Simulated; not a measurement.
TbGa2:
```
CELL_PARAMETERS angstrom
      4.18639     0.00000     0.00000
     -2.09320     3.62552     0.00000
      0.00000     0.00000     4.15440
ATOMIC_POSITIONS crystal
  Ga 0.33333 0.66667 0.50000
  Ga 0.66667 0.33333 0.50000
  Tb 0.00000 0.00000 0.00000
```
Starting moments (μB, in the order of the atoms Ga Ga Tb): 0.0 0.0 6.0.

Relaxed with r²SCAN. Special points in fractions of this cell's reciprocal vectors: Γ (0.000, 0.000, 0.000); M (0.500, 0.000, 0.000); K (0.333, 0.333, 0.000); A (0.000, 0.000, 0.500); L (0.500, 0.000, 0.500); H (0.333, 0.333, 0.500).

Q: List the band energies nearest the Fermi level at these points for DFT-r²SCAN with PAW potentials.

A: In eV from the Fermi level; about four levels below and three above (degenerate sets whole), none deeper than 8.9 eV; points with the same levels are listed once.

```csv
k,below,above
Γ ↑,-0.98 -0.98 -0.39 -0.18,1.56 3.02 3.02
M ↑,-4.41 -1.35 -0.99 -0.87,2.56 3.63 3.72
K ↑,-5.63 -5.63 -4.49 -4.41,0.09 0.09 2.40 2.40
A ↑,-5.65 -5.65 -5.65 -4.84 -4.45,0.65 0.65 0.86 0.86
L ↑,-4.43 -2.43 -1.98 -1.57,2.33 4.06 4.08
H ↑,-4.42 -2.95 -1.48 -1.48,3.02 4.15 4.15
Γ ↓,-1.13 -0.78 -0.78 -0.32,0.24 0.40 0.40
M ↓,-1.46 -0.85 -0.57 -0.49,0.31 0.45 0.49
K ↓,-6.77 -6.77 -4.22 -0.84,0.11 0.11 0.46
A ↓,-4.51 -0.94 -0.13 -0.13,0.32 1.17 1.17
L ↓,-2.25 -1.60 -1.31 -0.85,0.39 0.44 0.45
H ↓,-2.71 -1.14 -1.14 -0.87,0.43 0.43 0.44
```

Space group P6/mmm. The workflow started from an entry of the Crystallography Open Database (COD). Its standing as an ambient phase is unchecked. The cell keeps a stress of up to 0.2 GPa. Symmetry was held in the r²SCAN relaxation; whether a distortion lowers the energy is not shown. Magnetic state: ferromagnetic, the only order run, not a proven ground state. The cell computed holds one magnetic atom, so no antiferromagnetic order was within reach. Caveat: open 4f shells can settle in a state that is not the lowest. Other orbital occupations within this spin state were not tried. No Hubbard U is applied. Scalar-relativistic: spin–orbit coupling is off unless named, which matters more the heavier the elements.

Potentials: the later of the program's two PAW sets.
